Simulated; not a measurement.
A starting guess for CaF2:

```xyz
3
Lattice="0.0000 2.7315 2.7315 2.7315 0.0000 2.7315 2.7315 2.7315 0.0000" Properties=species:S:1:pos:R:3 pbc="T T T"
Ca     0.0000     0.0000     0.0000
F      1.3658     1.3658     1.3658
F      4.0973     4.0973     4.0973
```

### Question
What pressure does DFT-PBE with PAW potentials find here?

### Answer
2.2 GPa.

### Question
Cell and atoms are relaxed under the start's symmetry. What changes?

### Answer
The volume grows by 2.6 % and the energy changes by -2 meV/atom; space group Fm-3m. Structure at the end of this first relaxation, on an 8×8×8 k-mesh:
```xyz
3
Lattice="0.0000 2.7552 2.7552 2.7552 0.0000 2.7552 2.7552 2.7552 0.0000" Properties=species:S:1:pos:R:3 pbc="T T T"
Ca     0.0000     0.0000     0.0000
F      1.3776     1.3776     1.3776
F      4.1328     4.1328     4.1328
```

The PBE relaxation kept the symmetry of its start.

Potentials: the later of the program's two PAW sets.
